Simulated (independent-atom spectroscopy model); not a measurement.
# Angle-resolved photoemission from 5.4 nm Cu on Al₂O₃

Model calculation of the angle-resolved photoelectron peak ratio of a uniform film on a substrate, with effective attenuation lengths from TPP-2M inelastic mean free paths (nominal band gaps) corrected for elastic scattering by the single-scattering albedo, Dirac-Hartree-Slater cross sections, magic-angle geometry in the dipole approximation. Angles are from the surface normal. Film Cu (7.93 g/cm³) on Al₂O₃ (3.95 g/cm³), photon energy 9251.7 eV, peaks Cu 1s (film) and Al 1s (substrate).

Attenuation lengths: 0.484 nm for the film peak in the film, 7.84 nm for the substrate peak in the film and 12.7 nm in the substrate.

The ratio is R = R∞·[1 − exp(−d/(L_f cos θ))]/exp(−d/(L_s cos θ)), with L_f and L_s the first two lengths and R∞ = 1.109 the ratio of the bulk signals, which holds the third.

```
emission angle (°)  film/substrate ratio
                 0                  2.21
                10                  2.23
                20                  2.31
                30                  2.46
                40                  2.73
                45                  2.94
                50                  3.24
                55                  3.69
```
